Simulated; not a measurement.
Input:

Input:
```yaml
crystal:
  lattice:
    - [3.0506293823, 0.0, 0.0]
    - [-1.5253146911, 2.6419225426, 0.0]
    - [0.0, 0.0, 8.5040610369]
  atoms:
    - { symbol: Zr, position: [0.6666666667, 0.3333333333, 0.75] }
    - { symbol: Zr, position: [0.3333333333, 0.6666666667, 0.25] }
    - { symbol: B, position: [0.6666666667, 0.3333333333, 0.472326705] }
    - { symbol: B, position: [0.3333333333, 0.6666666667, 0.527673295] }
    - { symbol: B, position: [0.3333333333, 0.6666666667, 0.972326705] }
    - { symbol: B, position: [0.6666666667, 0.3333333333, 0.027673295] }
kpoints:
  mp_grid: { grid: [22, 22, 7] }
hamiltonian:
  xc: pbesol
  pseudopotentials: { paw: { folder: ./paw }, kind: paw }
scf:
  occupations: { method: fermi_dirac, width: 0.1 }
elastic: { mode: relaxed_ion, stencil: two_point, amplitude: 0.005, f_tol: 0.0005 }
```

Output (shortened):

```
Pseudopotential: Zr, paw, valence charge 12
Pseudopotential: B, paw, valence charge 3
Functional definition: PBEsol
Crystal: 6 atoms, lattice volume = 68.539 Å³
Basis set: ecut = 420 eV, 1349 PW (Γ), exchange–correlation on 48×48×120 points (8 copies of the dense FFT grid, shifted against one another)
Bands: 24, of which v1, the nominal top of the filled ones, is band 18 counted from 1 (17 counted from 0)
Symmetry: 24 space group operations
Space group: P63/mmc (ITA 194), of the structure as read, at distance tolerance 4.1e-5 Å
k-points: 208 of 3388
the search or the solves at the SCF's close seem to have found levels that the self-consistency loop had missed (the run counts 1) …
SCF 1 converged in 11 iterations: F = -8869.073310 eV  dr2 = 8.29e-14
relax step   1: F+E_penalty+E_count = -8869.07331008 eV  Δ(F+E_penalty+E_count) = +0.000e0 eV  max|allowed force component| = 2.821e-2 eV/Å  Δτ_max = 0.0000 Å  (11 SCF iters, accepted)
Crystal: 6 atoms, lattice volume = 68.539 Å³
SCF 2 converged in 9 iterations: F = -8869.073402 eV  dr2 = 2.71e-15
relax step   2: F+E_penalty+E_count = -8869.07340219 eV  Δ(F+E_penalty+E_count) = -9.210e-5 eV  max|allowed force component| = 5.821e-3 eV/Å  Δτ_max = 0.0014 Å  (9 SCF iters, accepted)
Crystal: 6 atoms, lattice volume = 68.539 Å³
SCF 3 converged in 7 iterations: F = -8869.073406 eV  dr2 = 6.05e-14
relax step   3: F+E_penalty+E_count = -8869.07340628 eV  Δ(F+E_penalty+E_count) = -4.098e-6 eV  max|allowed force component| = 3.443e-6 eV/Å  Δτ_max = 0.0004 Å  (7 SCF iters, accepted)
Crystal: 6 atoms, lattice volume = 68.539 Å³
SCF 4 converged in 10 iterations: F = -8869.073406 eV  dr2 = 6.79e-16
Crystal: 6 atoms, lattice volume = 68.196 Å³
Basis set: ecut = 420 eV, 1333 PW (Γ), exchange–correlation on 48×48×120 points (8 copies of the dense FFT grid, shifted against one another)
Symmetry: 8 space group operations
k-points: 532 of 3388
SCF 5 converged in 10 iterations: F = -8869.070973 eV  dr2 = 1.36e-15
relax step   1: F+E_penalty+E_count = -8869.07097306 eV  Δ(F+E_penalty+E_count) = +0.000e0 eV  max|allowed force component| = 4.245e-2 eV/Å  Δτ_max = 0.0000 Å  (10 SCF iters, accepted)
Crystal: 6 atoms, lattice volume = 68.196 Å³
SCF 6 converged in 8 iterations: F = -8869.071106 eV  dr2 = 1.84e-14
relax step   2: F+E_penalty+E_count = -8869.07110611 eV  Δ(F+E_penalty+E_count) = -1.331e-4 eV  max|allowed force component| = 2.562e-2 eV/Å  Δτ_max = 0.0044 Å  (8 SCF iters, accepted)
Crystal: 6 atoms, lattice volume = 68.196 Å³
SCF 7 converged in 8 iterations: F = -8869.071364 eV  dr2 = 5.27e-14
relax step   3: F+E_penalty+E_count = -8869.07136368 eV  Δ(F+E_penalty+E_count) = -2.576e-4 eV  max|allowed force component| = 8.712e-3 eV/Å  Δτ_max = 0.0035 Å  (8 SCF iters, accepted)
Crystal: 6 atoms, lattice volume = 68.196 Å³
SCF 8 converged in 8 iterations: F = -8869.071392 eV  dr2 = 7.82e-15
relax step   4: F+E_penalty+E_count = -8869.07139238 eV  Δ(F+E_penalty+E_count) = -2.870e-5 eV  max|allowed force component| = 1.043e-4 eV/Å  Δτ_max = 0.0015 Å  (8 SCF iters, accepted)
Crystal: 6 atoms, lattice volume = 68.196 Å³
SCF 9 converged in 8 iterations: F = -8869.071392 eV  dr2 = 4.30e-14
Crystal: 6 atoms, lattice volume = 68.881 Å³
SCF 10 converged in 10 iterations: F = -8869.072512 eV  dr2 = 1.76e-15
relax step   1: F+E_penalty+E_count = -8869.07251175 eV  Δ(F+E_penalty+E_count) = +0.000e0 eV  max|allowed force component| = 3.972e-2 eV/Å  Δτ_max = 0.0000 Å  (10 SCF iters, accepted)
Crystal: 6 atoms, lattice volume = 68.881 Å³
SCF 11 converged in 8 iterations: F = -8869.072905 eV  dr2 = 5.01e-14
relax step   2: F+E_penalty+E_count = -8869.07290515 eV  Δ(F+E_penalty+E_count) = -3.934e-4 eV  max|allowed force component| = 5.231e-3 eV/Å  Δτ_max = 0.0045 Å  (8 SCF iters, accepted)
Crystal: 6 atoms, lattice volume = 68.881 Å³
SCF 12 converged in 7 iterations: F = -8869.072914 eV  dr2 = 9.16e-14
relax step   3: F+E_penalty+E_count = -8869.07291438 eV  Δ(F+E_penalty+E_count) = -9.230e-6 eV  max|allowed force component| = 2.864e-4 eV/Å  Δτ_max = 0.0008 Å  (7 SCF iters, accepted)
Crystal: 6 atoms, lattice volume = 68.881 Å³
SCF 13 converged in 5 iterations: F = -8869.072914 eV  dr2 = 5.20e-14
Crystal: 6 atoms, lattice volume = 68.196 Å³
Basis set: ecut = 420 eV, 1337 PW (Γ), exchange–correlation on 48×48×120 points (8 copies of the dense FFT grid, shifted against one another)
SCF 14 converged in 10 iterations: F = -8869.070797 eV  dr2 = 1.71e-15
relax step   1: F+E_penalty+E_count = -8869.07079673 eV  Δ(F+E_penalty+E_count) = +0.000e0 eV  max|allowed force component| = 3.897e-2 eV/Å  Δτ_max = 0.0000 Å  (10 SCF iters, accepted)
Crystal: 6 atoms, lattice volume = 68.196 Å³
SCF 15 converged in 8 iterations: F = -8869.070976 eV  dr2 = 6.48e-14
relax step   2: F+E_penalty+E_count = -8869.07097571 eV  Δ(F+E_penalty+E_count) = -1.790e-4 eV  max|allowed force component| = 9.892e-4 eV/Å  Δτ_max = 0.0024 Å  (8 SCF iters, accepted)
Crystal: 6 atoms, lattice volume = 68.196 Å³
SCF 16 converged in 6 iterations: F = -8869.070976 eV  dr2 = 1.91e-14
relax step   3: F+E_penalty+E_count = -8869.07097582 eV  Δ(F+E_penalty+E_count) = -1.155e-7 eV  max|allowed force component| = 7.858e-7 eV/Å  Δτ_max = 0.0001 Å  (6 SCF iters, accepted)
Crystal: 6 atoms, lattice volume = 68.196 Å³
SCF 17 converged in 6 iterations: F = -8869.070976 eV  dr2 = 1.39e-14
Crystal: 6 atoms, lattice volume = 68.881 Å³
SCF 18 converged in 10 iterations: F = -8869.070421 eV  dr2 = 2.69e-15
relax step   1: F+E_penalty+E_count = -8869.07042139 eV  Δ(F+E_penalty+E_count) = +0.000e0 eV  max|allowed force component| = 3.761e-2 eV/Å  Δτ_max = 0.0000 Å  (10 SCF iters, accepted)
Crystal: 6 atoms, lattice volume = 68.881 Å³
SCF 19 converged in 8 iterations: F = -8869.070596 eV  dr2 = 5.37e-14
relax step   2: F+E_penalty+E_count = -8869.07059648 eV  Δ(F+E_penalty+E_count) = -1.751e-4 eV  max|allowed force component| = 1.825e-3 eV/Å  Δτ_max = 0.0022 Å  (8 SCF iters, accepted)
Crystal: 6 atoms, lattice volume = 68.881 Å³
SCF 20 converged in 6 iterations: F = -8869.070597 eV  dr2 = 7.46e-14
relax step   3: F+E_penalty+E_count = -8869.07059689 eV  Δ(F+E_penalty+E_count) = -4.127e-7 eV  max|allowed force component| = 1.587e-6 eV/Å  Δτ_max = 0.0001 Å  (6 SCF iters, accepted)
Crystal: 6 atoms, lattice volume = 68.881 Å³
SCF 21 converged in 5 iterations: F = -8869.070597 eV  dr2 = 6.82e-14
Crystal: 6 atoms, lattice volume = 68.538 Å³
Basis set: ecut = 420 eV, 1343 PW (Γ), exchange–correlation on 48×48×120 points (8 copies of the dense FFT grid, shifted against one another)
Symmetry: 4 space group operations
k-points: 892 of 3388
SCF 22 converged in 9 iterations: F = -8869.072996 eV  dr2 = 1.59e-14
relax step   1: F+E_penalty+E_count = -8869.07299590 eV  Δ(F+E_penalty+E_count) = +0.000e0 eV  max|allowed force component| = 4.127e-3 eV/Å  Δτ_max = 0.0000 Å  (9 SCF iters, accepted)
Crystal: 6 atoms, lattice volume = 68.538 Å³
SCF 23 converged in 7 iterations: F = -8869.072997 eV  dr2 = 8.07e-15
relax step   2: F+E_penalty+E_count = -8869.07299715 eV  Δ(F+E_penalty+E_count) = -1.256e-6 eV  max|allowed force component| = 3.047e-3 eV/Å  Δτ_max = 0.0001 Å  (7 SCF iters, accepted)
Crystal: 6 atoms, lattice volume = 68.538 Å³
SCF 24 converged in 7 iterations: F = -8869.072999 eV  dr2 = 1.32e-14
relax step   3: F+E_penalty+E_count = -8869.07299929 eV  Δ(F+E_penalty+E_count) = -2.140e-6 eV  max|allowed force component| = 2.522e-4 eV/Å  Δτ_max = 0.0004 Å  (7 SCF iters, accepted)
Crystal: 6 atoms, lattice volume = 68.538 Å³
SCF 25 converged in 8 iterations: F = -8869.072999 eV  dr2 = 4.09e-14
Crystal: 6 atoms, lattice volume = 68.538 Å³
SCF 26 converged in 9 iterations: F = -8869.072996 eV  dr2 = 1.71e-14
relax step   1: F+E_penalty+E_count = -8869.07299590 eV  Δ(F+E_penalty+E_count) = +0.000e0 eV  max|allowed force component| = 4.127e-3 eV/Å  Δτ_max = 0.0000 Å  (9 SCF iters, accepted)
Crystal: 6 atoms, lattice volume = 68.538 Å³
SCF 27 converged in 7 iterations: F = -8869.072999 eV  dr2 = 1.36e-14
relax step   2: F+E_penalty+E_count = -8869.07299927 eV  Δ(F+E_penalty+E_count) = -3.377e-6 eV  max|allowed force component| = 2.558e-4 eV/Å  Δτ_max = 0.0005 Å  (7 SCF iters, accepted)
Crystal: 6 atoms, lattice volume = 68.538 Å³
SCF 28 converged in 8 iterations: F = -8869.072999 eV  dr2 = 3.71e-14
SCF converged after 10 iterations
Stability not checked: this state was not tested for a lower state beside it, because too few of the mixer's solves of this state at the end of the SCF gave a …
Free energy (F): -8869.073406 eV
Harris-Foulkes:  -8869.073406 eV  (|F-HF|=1.82e-12)
Internal energy: -8868.961655 eV  (E = F + TS)
E sigma→0 (E₀):  -8869.017531 eV
Entropy (-TS):   -0.111751 eV (-18.625 meV/atom)
Fermi energy:    12.928206 eV
--- Per-component energies (eV) ---
  E_band       = -114.647598
  E_kinetic    = 829.861283
  E_local      = -1261.365114  (includes V_loc(G=0)·N_el)
  E_nonlocal   = 187.082785
  E_hartree    = 426.052231
  E_xc         = -439.114196
  E_vxc        = -520.737637  (∫ρ·V_xc dr)
  E_paw        = -6120.143623  (= ΣΔE_a)
  E_vpaw       = -201.593349  (= ΣTr[D̂ρ^β])
  E_aug_tail   = -0.000027  (compensation charges beyond the density's cutoff)
  E_ewald      = -2491.725280
  E_core_change = 0.390286  (= ΣΔE_core)
  E_smearing   = -0.111751  (= −TS)
  E_closure    = 0.000000  (closes the sum)
  Σ components = -8869.073406   (vs F -8869.073406, Δ=0.00e0)
--- Forces (eV/Å), atoms counted from 1 ---
  atom   1  Zr     0.00000000     0.00000000     0.00000000
  atom   2  Zr     0.00000000     0.00000000     0.00000000
  atom   3  B      0.00000000     0.00000000    -0.00000341
  atom   4  B      0.00000000     0.00000000     0.00000341
  atom   5  B      0.00000000     0.00000000    -0.00000341
  atom   6  B      0.00000000     0.00000000     0.00000341
  max |Σ_I F_I| component: 2.78e-17 eV/Å
--- Stress (GPa, compression-positive) ---
        0.353113       0.000000       0.000000
        0.000000       0.353113       0.000000
        0.000000       0.000000      -0.105385
  P = ⅓ Tr σ = 0.2003 GPa (2.003 kbar)
--- Band table (eV; the first three rows and the last of 208) ---
  k-point 0: bands = ["-35.0658", "-35.0647", "-13.2763", "-13.2060", "-12.6369", "-12.6369", "-12.6344", "-12.6344", "1.6607", "3.0172", "6.9950", "9.6914", "10.6489", "11.5429", "13.3800", "13.3800", "13.3915", "13.3915", "14.1007", "14.1007", "15.7237", …
  k-point 1: bands = ["-35.0657", "-35.0647", "-13.2729", "-13.2095", "-12.6367", "-12.6367", "-12.6345", "-12.6345", "1.7114", "2.9216", "7.1351", "9.5050", "10.7589", "11.5172", "13.3740", "13.3740", "13.3787", "13.3787", "14.1668", "14.1668", "15.5772", …
  k-point 2: bands = ["-35.0656", "-35.0649", "-13.2632", "-13.2194", "-12.6364", "-12.6364", "-12.6348", "-12.6348", "1.8593", "2.6797", "7.5065", "9.0826", "10.9637", "11.4417", "13.3557", "13.3557", "13.3598", "13.3598", "14.3462", "14.3462", "15.2650", …
  k-point 207: bands = ["-34.8664", "-34.8664", "-13.5363", "-13.5356", "-13.4256", "-13.4245", "-12.9720", "-12.9713", "6.1472", "6.1849", "7.2857", "7.3011", "8.0835", "8.2729", "10.9948", "11.0518", "11.9381", "11.9574", "13.2078", "13.2688", "15.2305", …
--- Elastic constants: 3 strain directions × 2 members + reference (group order 24) ---
  dense FFT box of the reference and of every strained cell: 24×24×60
  strains applied: 11, 33, 23; error gains …
  reference relaxed by the batch: 3 steps …
  largest displacement 1.7e-3 Å; the constants are those of the deck's cell at these positions:
  atoms:
    - { symbol: Zr, position: [0.6666666666666666, 0.3333333333333334, 0.7500000000000001] }
    - { symbol: Zr, position: [0.33333333333333337, 0.6666666666666667, 0.25] }
    - { symbol: B, position: [0.6666666666666666, 0.3333333333333334, 0.4721262048490925] }
    - { symbol: B, position: [0.33333333333333337, 0.6666666666666667, 0.5278737951509077] }
    - { symbol: B, position: [0.33333333333333337, 0.6666666666666667, 0.9721262048490924] }
    - { symbol: B, position: [0.6666666666666666, 0.3333333333333334, 0.027873795150907613] }
  C = ∂σ_k/∂η_j (tension-positive GPa; Voigt order 11 22 33 23 13 12):
       234.313    187.875     70.325      0.000      0.000      0.000
       187.875    234.313     70.325      0.000      0.000      0.000
        69.819     69.819    490.008      0.000      0.000      0.000
         0.000      0.000      0.000     75.955      0.000      0.000
         0.000      0.000      0.000      0.000     75.955      0.000
         0.000      0.000      0.000      0.000      0.000     23.219
  reference stress σ⁰ (GPa):     -0.353     -0.353      0.105      0.000      0.000      0.000
  moduli (Voigt/Reuss/Hill, GPa): K = 179.41/175.64/177.52   G = 77.07/42.40/59.73   E = 161.13   ν = 0.349
  mechanically stable: yes (min eigenvalue of sym C = 23.22 GPa)
  strain η (Voigt 11):  stress-route row diagonal C_11 = 234.31 GPa, energy-path curvature d²(F+E_count+ΔE)/dδ²/Ω₀ = 234.29 GPa
         δ    σ_11 (GPa)             F (eV)   n_scf  n_hpsi   n_pw
    -5.000e-3      -1.5296       -8869.0713924       8  209658   1353   relax 4 steps, max|allowed force component| 1.04e-4 eV/Å
     5.000e-3       0.8135       -8869.0729144       5  182731   1365   relax 3 steps, max|allowed force component| 2.86e-4 eV/Å
  strain η (Voigt 33):  stress-route row diagonal C_33 = 490.01 GPa, energy-path curvature d²(F+E_count+ΔE)/dδ²/Ω₀ = 489.98 GPa
         δ    σ_33 (GPa)             F (eV)   n_scf  n_hpsi   n_pw
    -5.000e-3      -2.3936       -8869.0709758       6   71932   1351   relax 3 steps, max|allowed force component| 7.86e-7 eV/Å
     5.000e-3       2.5065       -8869.0705969       5   71350   1362   relax 3 steps, max|allowed force component| 1.59e-6 eV/Å
  strain η (Voigt 23):  stress-route row diagonal C_44 = 75.96 GPa, energy-path curvature d²(F+E_count+ΔE)/dδ²/Ω₀ = 76.02 GPa
         δ    σ_23 (GPa)             F (eV)   n_scf  n_hpsi   n_pw
    -5.000e-3      -0.3798       -8869.0729993       8  387822   1357   relax 3 steps, max|allowed force component| 2.52e-4 eV/Å
     5.000e-3       0.3798       -8869.0729993       8  387850   1357   relax 2 steps, max|allowed force component| 2.56e-4 eV/Å
```

Cost: very roughly 28 core-minutes on shared cores.

Space group P6_3/mmc. The start of the workflow was typed in or built on a structure type; neither database checked (COD, Materials Project) lists it. It is not the phase usual at ambient conditions (space group No. 191). The PBEsol relaxation kept the symmetry of its start; its stability against distortions is not shown here. The run is not spin-polarised. As this level gives no gap, shear constants depend on the k-mesh and smearing (Fermi–Dirac, 0.1 eV here). On the denser mesh and wider smearing of the elastic run this cell carries a stress of 0.4 GPa. Scalar-relativistic: spin–orbit coupling is off unless named, which matters more the heavier the elements.

Potentials: the earlier of the program's two PAW sets. The files were generated under PBE; for other functionals the program regenerates the frozen cores, and for LDA and PBEsol the local potential too.

The program is a plane-wave DFT code.
